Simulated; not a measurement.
SiGe:
```
CELL_PARAMETERS angstrom
      1.42950     0.82532     4.68746
     -1.42950     0.82532     4.68746
      0.00000    -1.65065     4.68746
ATOMIC_POSITIONS crystal
  Ge 0.00000 0.00000 0.00000
  Si 0.50000 0.50000 0.50000
```

Relaxed with PBEsol. Special points in fractions of this cell's reciprocal vectors: Γ (0.000, 0.000, 0.000); T (0.500, 0.500, 0.500); H2 (0.813, 0.187, 0.500); H0 (0.500, -0.187, 0.187); L (0.500, 0.000, 0.000); S0 (0.344, -0.344, 0.000); S2 (0.656, 0.000, 0.344); F (0.500, 0.000, 0.500).

Question: List the band energies nearest the Fermi level at these points for PBEsol (plane waves, PAW).

Answer: In eV from the Fermi level; about four levels below and three above (degenerate sets whole), none deeper than 8.9 eV; … stands for higher levels left out; points with the same levels are listed once.

```
k                     below                above
--  -----------------------  -------------------
Γ               -7.79 -6.34       7.55 7.55 9.76
T                         –  1.07 1.18 8.05 8.05
H2  -4.41 -4.40 -0.85 -0.53          3.53 3.53 …
L   -8.03 -7.49 -3.17 -3.12       1.09 1.16 4.34
S0  -5.40 -4.60 -3.13 -2.70       0.58 2.08 4.36
F   -7.87 -6.33 -4.94 -4.90       2.72 2.81 5.46
```

Space group R-3m. The start of the workflow was typed in or built on a structure type; neither database checked (COD, Materials Project) lists it. The PBEsol relaxation kept the symmetry of its start. At this level the phase is mechanically unstable. It also has imaginary phonons at Γ, so this hypothetical cell is held only by its symmetry and isn't even metastable. Its formation energy is positive at this level. Scalar-relativistic: spin–orbit coupling is off unless named, which matters more the heavier the elements.

Potentials: the earlier of the program's two PAW sets. The files were generated under PBE; for other functionals the program regenerates the frozen cores, and for LDA and PBEsol the local potential too.
